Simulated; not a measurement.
ZrPbO$_{3}$:
```cif
data_O3PbZr
_chemical_formula_sum 'Zr1 Pb1 O3'
_space_group_name_H-M_alt 'Pm-3m'
_space_group_IT_number 221
_space_group_name_Hall '-P 4 2 3'
_cell_length_a 4.10848
_cell_length_b 4.10848
_cell_length_c 4.10848
_cell_angle_alpha 90.000
_cell_angle_beta 90.000
_cell_angle_gamma 90.000
loop_
_atom_site_label
_atom_site_type_symbol
_atom_site_symmetry_multiplicity
_atom_site_Wyckoff_symbol
_atom_site_fract_x
_atom_site_fract_y
_atom_site_fract_z
_atom_site_occupancy
Zr1 Zr 1 a 0.00000 0.00000 0.00000 1
Pb1 Pb 1 b 0.50000 0.50000 0.50000 1
O1 O 3 d 0.00000 0.00000 0.50000 1
```

Relaxed with LDA.

Task: Decompose the optical modes at the zone centre into irreducible representations, and say which are infrared and Raman allowed.

Result: Point group m-3m: Γ_opt = 3T1u + T2u. Infrared: T1u. Raman: none.

Task: Assign frequencies (DFPT, LDA in a plane-wave PAW code; without the LO–TO term).

Result: T1u 143i, T2u 26, T1u 153, T1u 577 cm⁻¹.

The first step of the workflow began from a Materials Project structure, measured or hypothetical; the Crystallography Open Database copy checked does not list it. COD files the formula under space group No. 38, 55, so this cell is another polymorph or a model. Its standing as an ambient phase is unchecked. Symmetry was held in the LDA relaxation. At this level the phase is dynamically unstable (imaginary phonons). The run is not spin-polarised. Scalar-relativistic: spin–orbit coupling is off unless named, which matters more the heavier the elements.

Potentials: the later of the program's two PAW sets.
